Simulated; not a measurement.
Collinear states of MnZn

Computed with DFT PBE, scalar-relativistic, plane waves, PAW.

```yaml
crystal:
  lattice:
    - [2.64149, 0.00000, 0.00000]
    - [-1.32075, 2.28760, 0.00000]
    - [0.00000, 0.00000, 4.40095]
  atoms:
    - { symbol: Mn, position: [0.66667, 0.33333, 0.50000] }
    - { symbol: Zn, position: [0.33333, 0.66667, 0.00000] }
```

```
plane-wave cutoff                               : 420 eV
Γ-centred k-mesh                                : 18×18×10
occupation rule                                 : Gaussian smearing, 0.1 eV
list of starting moments (μB, in atom order)    : 4 0
check for lower electronic states after the SCF : off
```

Each order was relaxed in cell and atoms. A propagation vector, in units of the reciprocal vectors, doubles the cell, which takes an equally dense mesh. Site moments are spin moments in atom-centred spheres that scale with the neighbour distance. The states are those that the runs reached from these starts; a lower one can exist.

Q: Starts tried: no spin; ferromagnetic; antiferromagnetic, doubled cell, propagation vector (0, 1/2, 0). Which state comes out lowest, and what are the moments?

A: The lowest state is antiferromagnetic, reached from the start “antiferromagnetic, doubled cell, propagation vector (0, 1/2, 0)”, with site moments (μB) Mn +2.74, Mn -2.74.

| start | ends | energy above lowest (meV/atom) | site moments (μB) | gap on mesh (eV) | volume (Å³/atom) |
| --- | --- | --- | --- | --- | --- |
| no spin | non-magnetic | 167 | none over 0.05 | metal | 12.24 |
| ferromagnetic | ferromagnetic | 87.8 | Mn +2.26 | metal | 13.04 |
| antiferromagnetic, doubled cell, propagation vector (0, 1/2, 0) | antiferromagnetic | 0.00 | Mn +2.74, Mn -2.74 | metal | 13.37 |

Cost: 3 runs of about 13 core-minutes in all, on Arm Neoverse V1 (shared hosts).